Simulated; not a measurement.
B₂W, in the lowest among the structures calculated here: P6₃/mmc (No. 194), hP12; a = 3.0026 Å, b = 3.0026 Å, c = 13.9240 Å, α = 90.00°, β = 90.00°, γ = 120.00°; B 4f (0.667, 0.333, 0.023); B 2b (0.000, 0.000, 0.250); B 2d (0.667, 0.333, 0.250); W 4f (0.333, 0.667, 0.136). Method: PBEsol (plane waves to 420 eV, PAW, scalar-relativistic). Element references, the lowest calculated here: W (Im-3m), B (R-3m).

### Question
Give the formation energy of this P6₃/mmc form of B2W from the elements at the level PBEsol.

### Answer
-0.38 eV/atom.

### Question
Is it stable against the other phases calculated?

### Answer
Yes: the most favourable decomposition, B2W → B + BW (B R-3m, BW I4₁/amd), costs 0.10 eV/atom.

### Question
Over what range of chemical potentials is B2W stable among the phases calculated here? Give the corners of its window as Δμ = μ − μ(element).

### Answer
```tsv
in equilibrium with	Δμ(B) (eV)	Δμ(W) (eV)
B	0.00	-1.15
BW	-0.29	-0.57
```

At every corner Σ nΔμ equals the formation energy, about -1.2 eV per formula unit; the corners carry the error of several atoms' energies, a few 0.01 eV.

Hull of the energies calculated here, no anion corrections, zero temperature, no zero-point energy; an uncalculated phase could lie lower. Values are rounded to 0.01 eV/atom. Spin-orbit coupling is missing from these energies, which matters for elements this heavy. The compounds carry no spin polarisation.
